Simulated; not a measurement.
# Property card for CdI$_{2}$

CdI2:
```
CdI2
1.0
    4.33039     0.00000     0.00000
   -2.16520     3.75023     0.00000
    0.00000     0.00000    15.61729
Cd I
2 4
Direct
  0.33333   0.66667   0.50000
  0.66667   0.33333   0.00000
  0.00000   0.00000   0.61003
  0.00000   0.00000   0.11003
  0.66667   0.33333   0.38998
  0.33333   0.66667   0.88998
```

Space group P6_3mc (No. 186); conventional cell a = b = 4.330 Å, c = 15.617 Å, α = β = 90.00°, γ = 120.00°.

Method: plane-wave PAW PBE. Structure relaxed to zero pressure with the same functional. Other levels are named where they apply.

### Cell and energy

Volume per atom: 42.27 Å³
Density: 4.80 g/cm³
Formation energy from the elements (no fitted shifts): -0.59 eV/atom

### Electronic structure

Band gap: 2.40 eV (indirect)
Valence-band maximum: on the Γ–M line, 23 % of the way from Γ
Conduction-band minimum: at M (3 equivalent valleys)
Smallest direct gap on the standard path: 2.52 eV
Electron effective mass: 0.36, 0.69, 1.5 mₑ (principal values)
Hole effective mass: 0.33, 3.6, 8.0 mₑ (principal values)

The workflow started from a Materials Project entry (that database holds measured and hypothetical structures alike); the Crystallography Open Database files this formula in space group No. 186, but the cells were not matched. Whether it is the stable phase at ambient conditions was not checked. The PBE relaxation kept the symmetry of its start; whether a distortion lowers the energy is not shown. A crystal of weakly bound layers computed without a dispersion correction: the cell and the soft elastic constants depend strongly on that. The references are the lowest solids computed at this level, not always the standard phases. Spin–orbit coupling is left out wherever it is not named.

Potentials: the later of the program's two PAW sets.
